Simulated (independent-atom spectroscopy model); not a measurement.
X-ray reflectivity of Au / Si

Simulated: specular X-ray reflectivity by Parratt recursion with Névot-Croce roughness and Henke factors; no beam divergence or background; θ is the grazing angle of incidence, not 2θ. Photon energy 6930.3 eV; layers from the top.

```
layer  density (g/cm³)  thickness (nm)  roughness of its top (nm)
   Au            18.71            6.17                       0.67
   Si             2.33       substrate                       0.83
```

(θ (°), log₁₀ R): (0.100, -0.02), (0.150, -0.03), (0.200, -0.04), (0.250, -0.06), (0.300, -0.08), (0.350, -0.10), (0.400, -0.13), (0.450, -0.17), (0.500, -0.21), (0.550, -0.27), (0.600, -0.36), (0.650, -0.46), (0.700, -0.60), (0.750, -0.77), (0.800, -0.99), (0.850, -1.26), (0.900, -1.59), (0.950, -2.01), (1.000, -2.52), (1.050, -2.90), (1.100, -2.78), (1.150, -2.58), (1.200, -2.47), (1.250, -2.43), (1.300, -2.45), (1.350, -2.51), (1.400, -2.60), (1.450, -2.74), (1.500, -2.90), (1.550, -3.10), (1.600, -3.34), (1.650, -3.62), (1.700, -3.93), (1.750, -4.21), (1.800, -4.33), (1.850, -4.28), (1.900, -4.20), (1.950, -4.15), (2.000, -4.14), (2.050, -4.16), (2.100, -4.22), (2.150, -4.30), (2.200, -4.42), (2.250, -4.56), (2.300, -4.72), (2.350, -4.90), (2.400, -5.11), (2.450, -5.32), (2.500, -5.51), (2.550, -5.67), (2.600, -5.77), (2.650, -5.82), (2.700, -5.85), (2.750, -5.89), (2.800, -5.93), (2.850, -6.00), (2.900, -6.09), (2.950, -6.19), (3.000, -6.31), (3.050, -6.45)

The reflectivity stays below one half from 0.6° on. Away from its ends the grid shows 2 minima deeper than 0.02 in log₁₀ R, and log₁₀ R is -6.4 at 3.05°.
